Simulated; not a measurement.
Polymorphs of Ag, each relaxed with plane-wave PAW r²SCAN:

A: Frank–Kasper Z phase (Zr₄Al₃ type) with Ag on all sites, 7 atoms per cell (P6/mmm), a = 5.3292 Å, b = 5.3292 Å, c = 5.2003 Å, α = 90.00°, β = 90.00°, γ = 120.00°

B: C15 Laves type with Ag on all sites, 6 atoms per primitive cell (Fd-3m), cubic cell a = b = c = 7.635 Å, α = β = γ = 90.00°

C: simple cubic (Pm-3m), a = b = c = 2.714 Å, α = β = γ = 90.00°

D: A15 (β-W type) (Pm-3n), a = b = c = 5.2258 Å, α = β = γ = 90.00°

E: β-Sn type (I4_1/amd), a = b = 5.2620 Å, c = 2.7547 Å, α = β = γ = 90.00°

F: simple hexagonal (P6/mmm), a = 2.814 Å, b = 2.814 Å, c = 2.735 Å, α = 90.00°, β = 90.00°, γ = 120.00°

### Question
Rank these by energy per atom at 0 K (lowest first), as r²SCAN gives it.

### Answer
D (+0 meV/atom), A (+40 meV/atom), B (+60 meV/atom), F (+90 meV/atom), E (+150 meV/atom), C (+240 meV/atom)

Constructed cells (a structure type filled with these elements, in neither database checked): C. Typed or built starts, not in the databases checked: A; B; D; E; F. Not the usual ambient phase: A; B; C; D; E; F. Unstable at this level: A; C; D; F. All cells were relaxed under the symmetry of their starts (and spin orders); stability against distortions was not tested throughout. Rows with no word on spin ran without spin polarisation. Scalar-relativistic: spin–orbit coupling is off unless named, which matters more the heavier the elements.

Energies hold the estimated change up to a 700 eV cutoff; steps of a few meV lie near the error of the meshes.

Potentials: the later of the program's two PAW sets.
